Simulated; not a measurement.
Input and command of a plane-wave DFT calculation:

```yaml
crystal:
  lattice:
    - [4.6715837674, 0.0, 0.0]
    - [-2.2687706725, 4.0836716973, 0.0]
    - [0.0, 0.0, 23.4177033698]
  atoms:
    - { symbol: Al, position: [0.3290116663, 0.6709883337, 0.3629732543] }
    - { symbol: Al, position: [0.6709883337, 0.3290116663, 0.3629732543] }
    - { symbol: Ru, position: [0.0, 0.0, 0.3629732543] }
    - { symbol: Al, position: [0.6737694593, 0.8317693624, 0.4577076701] }
    - { symbol: Al, position: [0.3262305407, 0.1682306376, 0.4577076701] }
    - { symbol: Ru, position: [0.0, 0.5, 0.4570729692] }
    - { symbol: Al, position: [0.8377069712, 0.1746499353, 0.5551712271] }
    - { symbol: Al, position: [0.1622930288, 0.8253500647, 0.5551712271] }
    - { symbol: Ru, position: [0.5, 0.5, 0.5483466272] }
    - { symbol: Si, position: [0.8377069712, 0.4246499353, 0.6414307534], spin: 2.0 }
basis:
  ecutwfc: 420
kpoints:
  mp_grid: { grid: [7, 7, 1] }
hamiltonian:
  xc: pbe
scf:
  occupations: { method: gaussian, width: 0.05 }
output:
  forces: true
  eigenvalues: true
  populations: true
  write_density: true
  write_potential: true
  elf: true
  volumetric_format: npy
magnetization:
  spin_polarized: true
relax:
  adjacent_minimum: "off"
  f_tol: 0.02
  max_steps: 25
  constraints: [{ sites: [0, 1, 2, 3, 4, 5, 6, 7, 8] }, { site: 9, fix: xy }]
efield:
  axis: 3
  dipole_correction: true
  ramp_width: 0.04
```

```bash
dft run input.yaml --threads 2 --pin off --max-ram 5120MiB --backend cpu --events-out ev --progress --plain --runs-dir out
```

Processor: Intel(R) Xeon(R) Processor @ 2.70GHz, 2 threads, on a host shared with other jobs.

Q: Estimate time, memory and problem size.

A: About 3.8 min on 2 threads of Intel(R) Xeon(R) Processor @ 2.70GHz, on a shared host, peak memory 1.2 GiB. It solves 46 bands at 25 k points (the mesh reduced by symmetry) with about 8725 plane waves, in 24 SCF iterations over 2 ionic steps.
